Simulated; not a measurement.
Given:

InMo$_{2}$N:
```xyz
8
Lattice="3.1768 0.0000 0.0000 -1.5884 2.7512 0.0000 0.0000 0.0000 13.2658" Properties=species:S:1:pos:R:3 pbc="T T T"
In     0.0000     1.8341     9.9494
In     1.5884     0.9171     3.3165
Mo     0.0000     1.8341     1.0038
Mo     1.5884     0.9171     7.6367
Mo     1.5884     0.9171    12.2620
Mo     0.0000     1.8341     5.6291
N      0.0000     0.0000     0.0000
N      0.0000     0.0000     6.6329
```

This is the PBEsol-relaxed structure.

### Question
All from PBEsol in a plane-wave PAW code, unless another level is named. Estimate the electronic character.

### Answer
metallic (no gap).

### Question
Next, the formation energy from the elements (no fitted shifts)?

### Answer
-0.13 eV/atom.

### Question
Predict the density of states at the Fermi level.

### Answer
0.84 states/eV per atom (mean over ±0.08 eV).

Space group P6_3/mmc. The start of the workflow was typed in or built on a structure type; neither database checked (COD, Materials Project) lists it. Whether it is the stable phase at ambient conditions was not checked. Symmetry was held in the PBEsol relaxation. At this level the phase is mechanically unstable. The workflow began spin-polarised and lost its moments. The references are the lowest solids computed at this level, not always the standard phases (solids in place of the gases). Spin–orbit coupling is left out wherever it is not named.

Potentials: the earlier of the program's two PAW sets. The files were generated under PBE; for other functionals the program regenerates the frozen cores, and for LDA and PBEsol the local potential too.
